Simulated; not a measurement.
## A decomposition energy, worked out: W2CN4

The calculation used an electronic-structure code, DFT PBE, scalar-relativistic, plane waves, PAW. All cells share a 420 eV cutoff and Γ-centred k meshes spaced about 0.3 Å⁻¹ or finer (0.25 for metals, 2π included). No spin polarisation.

Formation energies are uncorrected and refer to the elements' standard structures at the same level (N₂ as a molecule).

All energies are static (0 K, no zero-point motion). These runs have no spin–orbit coupling, which can matter for W. The reference form of C is held partly by dispersion forces, which this level lacks.

A trial structure of W2CN4 (reached from: a cell proposed by chemical analogy; relaxed: space group Fd-3m (No. 227), a = 7.942 Å) has a formation energy of 0.039 eV/atom. At its composition the lowest mixture among the elements and 9 reference phases computed alike (others may be missing) consists of these:

```tsv
phase	source	ΔE_f (eV/atom)
C (solid)	element	0.000
N2 (gas)	element	0.000
W2N3 (Cm)	Materials Project	-0.440
```

Q: Write the balanced decomposition and find its energy per atom, per formula unit and per mole of formula units.

A: Balancing W, C and N gives 2 W2CN4 → 2 C + N2 + 2 W2N3. The left side holds 14 atoms, and the products take 2/14 (C), 2/14 (N2) and 10/14 (W2N3) of them. The mixture therefore lies at 2/14 × (0.000) + 2/14 × (0.000) + 10/14 × (-0.440) = -0.314 eV/atom. The reaction energy is -0.314 − (0.039) = -0.353 eV/atom. Times 7 atoms that is -2.471 eV per W2CN4, and times 96.485 it is -238 kJ per mole of W2CN4. Decomposition is downhill, so the trial structure is unstable against this mixture. Entropy of the gas would favour the products further at finite temperature.
